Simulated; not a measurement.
Problem. Cd₂SnO₄ in space group Pbam (No. 55; Cd on 4h, Sn on 2a, O on 4g, O on 4h) is relaxed with PBEsol in a plane-wave PAW code. What lattice parameters of the conventional cell result?

Solution. a = 5.571 Å, b = 9.930 Å, c = 3.199 Å.

Problem. Give the free coordinates with the occupied sites.

Solution. In one choice of origin and axes:

| atom | site | symmetry | x | y | z |
|---|---|---|---|---|---|
| Cd | 4h | ..m | 0.0604 | 0.3236 | 0.5000 |
| Sn | 2a | ..2/m | 0.0000 | 0.0000 | 0.0000 |
| O | 4g | ..m | 0.3651 | 0.3068 | 0.0000 |
| O | 4h | ..m | 0.2370 | 0.0391 | 0.5000 |

Problem. Is it a metal or does it have a gap at this level?

Solution. A gap of 0.48 eV.

The workflow started from a Materials Project entry (that database holds measured and hypothetical structures alike); the Crystallography Open Database files this formula in space group No. 55, but the cells were not matched. Its standing as an ambient phase is unchecked. The cell was relaxed with PBEsol under the symmetry of its start; whether a distortion lowers the energy is not shown. Spin–orbit coupling is left out wherever it is not named.

Potentials: the later of the program's two PAW sets.
